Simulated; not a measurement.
**Settings compared: Li2ZrSeF6**

The command:

```bash
dft run input.yaml --threads 1 --pin off --max-ram 2560MiB --backend cpu --events-out ev --progress --plain --runs-dir out
```

input.yaml:

```yaml
crystal:
  lattice:
    - [2.675835, 4.63468, 0.0]
    - [-2.675835, 4.63468, 0.0]
    - [-2.675835, 1.54489, 4.776209]
  atoms:
    - { symbol: Li, position: [0.286, 0.428, 0.858] }
    - { symbol: Li, position: [0.765, 0.47, 0.295] }
    - { symbol: Zr, position: [0.0002, 0.9996, 0.0006] }
    - { symbol: Se, position: [0.4942, 0.0116, 0.4826] }
    - { symbol: F, position: [0.127, 0.162, 0.213] }
    - { symbol: F, position: [0.711, 0.914, 0.213] }
    - { symbol: F, position: [0.375, 0.498, 0.213] }
    - { symbol: F, position: [0.223, 0.16, 0.731] }
    - { symbol: F, position: [0.617, 0.492, 0.731] }
    - { symbol: F, position: [0.891, 0.886, 0.731] }
  symmetry: { tolerance: 0.0003 }
kpoints:
  mp_grid: { grid: [5, 5, 5], shift: [0, 0, 0] }
magnetization:
  spin_polarized: false
scf:
  occupations: { method: fermi_dirac }
hamiltonian:
  pseudopotentials: { kind: paw }
  xc: pbesol
basis:
  ecutwfc: 420
output:
  forces: true
  stress: true
  eigenvalues: true
```

Origin of the cell: a known structure type with other elements, at an estimated volume, so it need not be a known compound.

The smearing width isn't typed, so it takes its default of 0.1 eV.

Output of this run (shortened):

```
Pseudopotentials: kind: paw
Pseudopotential: Li, paw, valence charge 3, recommended cutoff 420 eV (normal), Li.paw
Pseudopotential: Zr, paw, valence charge 12, recommended cutoff 420 eV (normal), Zr.paw
Pseudopotential: Se, paw, valence charge 16, recommended cutoff 420 eV (normal), Se.paw
Pseudopotential: F, paw, valence charge 7, recommended cutoff 420 eV (normal), F.paw
Functional definition: PBEsol
  exchange = pbesol_x
  correlation = pbesol_c
Crystal: 10 atoms, lattice volume = 118.466 Å³
Basis set: ecut = 420 eV, 2301 PW (Γ), exchange–correlation on 72×72×80 points (8 copies of the dense FFT grid, shifted against one another)
Bands: 48, of which v1, the nominal top of the filled ones, is band 38 counted from 1 (37 counted from 0)
Symmetry: 3 space group operations
Space group: R3 (ITA 146), of the structure as read, at distance tolerance 1.5e-3 Å
k-points: 23 of 125 (time reversal used)
[… 11 lines left out …]
Initial density: superposition of atomic densities (neutral atoms: chi_scale 0, normalization atom), corrected by the library's trained network
Functional: x = pbesol(κ = 0.804, μ = 0.123457), c = pbesol(β = 0.046)
SCF iter   1: F=—  HF=-14763.657482 eV  Δρ=3.05e-2  dr2=1.89e0  defer=4
SCF iter   2: F=—  HF=-14763.477372 eV  Δρ=9.83e-3  dr2=7.78e-2  defer=25
SCF iter   3: F=—  HF=-14763.472035 eV  Δρ=6.67e-3  dr2=4.69e-2  defer=25
SCF iter   4: F=—  HF=-14763.463487 eV  Δρ=1.72e-3  dr2=3.43e-3  defer=25
SCF iter   5: F=—  HF=-14763.462910 eV  Δρ=7.07e-4  dr2=6.94e-4  defer=25
SCF iter   6: F=—  HF=-14763.462816 eV  Δρ=3.37e-4  dr2=2.99e-4  defer=25
SCF iter   7: F=—  HF=-14763.462785 eV  Δρ=1.88e-4  dr2=9.52e-5  defer=25
SCF iter   8: F=—  HF=-14763.462770 eV  Δρ=7.84e-5  dr2=4.97e-6  defer=25
SCF iter   9: F=—  HF=-14763.462769 eV  Δρ=3.09e-5  dr2=1.14e-6  defer=25
SCF iter  10: F=—  HF=-14763.462769 eV  Δρ=1.16e-5  dr2=1.30e-7  defer=25
SCF iter  11: F=-14763.462769 eV  HF=-14763.462769 eV  Δρ=4.54e-6  dr2=2.50e-8
SCF 1 converged in 11 iterations: F = -14763.462769 eV  dr2 = 2.50e-8
SCF converged after 11 iterations
Free energy (F): -14763.462769 eV
Harris-Foulkes:  -14763.462769 eV  (|F-HF|=1.84e-8)
Internal energy: -14763.236808 eV  (E = F + TS)
E sigma→0 (E₀):  -14763.349788 eV
Entropy (-TS):   -0.225960 eV (-22.596 meV/atom)
Fermi energy:    9.769839 eV
--- Per-component energies (eV) ---
  E_band       = -878.027551
  E_kinetic    = 1754.316642
  E_local      = -7227.920111  (includes V_loc(G=0)·N_el)
  E_nonlocal   = -135.683541
  E_hartree    = 2971.999840
  E_xc         = -763.034504
  E_vxc        = -932.624326  (∫ρ·V_xc dr)
  E_paw        = -5967.648340  (= ΣΔE_a)
  E_vpaw       = -280.124845  (= ΣTr[D̂ρ^β])
  E_aug_tail   = 0.011587  (compensation charges beyond the density's cutoff)
  E_ewald      = -5396.707209
  E_core_change = 1.428827  (= ΣΔE_core)
  E_smearing   = -0.225960  (= −TS)
  Σ components = -14763.462769   (vs F -14763.462769, Δ=0.00e0)
--- Forces (eV/Å), atoms counted from 1 ---
  atom   1  Li    -0.000000     0.000000    -0.210063
  atom   2  Li     0.000000    -0.000000     0.215207
[… 3 lines left out …]
  atom   6  F      3.257468    -0.379204    -2.695543
  atom   7  F     -1.300333     3.010653    -2.695542
  atom   8  F     -2.823582     0.084904     1.623903
  atom   9  F      1.338261    -2.487747     1.623902
  atom  10  F      1.485321     2.402841     1.623904
  max |Σ_I F_I| component: 1.09e-4 eV/Å
--- Stress (GPa, compression-positive) ---
       22.851550       0.000000       0.000000
       -0.000000      22.851550      -0.000002
       -0.000000      -0.000002      29.395828
  P = ⅓ Tr σ = 25.0330 GPa (250.330 kbar)
```

The same input was run again with these changes:

1. `basis.xc_grid` default → 2
2. `magnetization` { spin_polarized: false } → { spin_polarized: true } (starts: small); typed moments: Li1 0.2, Li2 0.2, Zr3 0.2, Se4 0.2, F5 0.2, F6 0.2, F7 0.2, F8 0.2, F9 0.2, F10 0.2
3. `hamiltonian.hubbard` default → { sites: [{ species: Zr, l: d, u_eff: 4.0 }], double_counting: amf }
4. `crystal.atoms[0].symbol` Li → li; `scf.max_iter` default → 100

```json
{"run": "base", "end": "converged", "SCF iterations": "11", "P (GPa)": "25.03", "max force component (eV/Å)": "3.880", "gap on mesh (eV)": "none", "moment (μB)": "–", "ΔE(σ→0) (meV/atom)": "0"}
{"run": "1", "end": "converged", "SCF iterations": "11", "P (GPa)": "25.03", "max force component (eV/Å)": "3.880", "gap on mesh (eV)": "none", "moment (μB)": "–", "ΔE(σ→0) (meV/atom)": "0.00"}
{"run": "2", "end": "converged", "SCF iterations": "16", "P (GPa)": "25.74", "max force component (eV/Å)": "4.103", "gap on mesh (eV)": "none", "moment (μB)": "1.95", "ΔE(σ→0) (meV/atom)": "-12.08"}
{"run": "3", "end": "converged", "SCF iterations": "15", "P (GPa)": "25.06", "max force component (eV/Å)": "3.755", "gap on mesh (eV)": "none", "moment (μB)": "–", "ΔE(σ→0) (meV/atom)": "–"}
{"run": "4", "end": "input refused", "SCF iterations": "0", "P (GPa)": "–", "max force component (eV/Å)": "–", "gap on mesh (eV)": "–", "moment (μB)": "–", "ΔE(σ→0) (meV/atom)": "–"}
```

Energies are compared only where functional, datasets, charge and starting cell are the same.


Run 2: one start, so the magnetic state may not be the lowest.

The base run took 13 s on 1 thread of Intel(R) Xeon(R) Platinum 8259CL CPU @ 2.50GHz (Skylake/Cascade Lake) (shared host), peak memory 0.48 GiB, from the program's own first density.
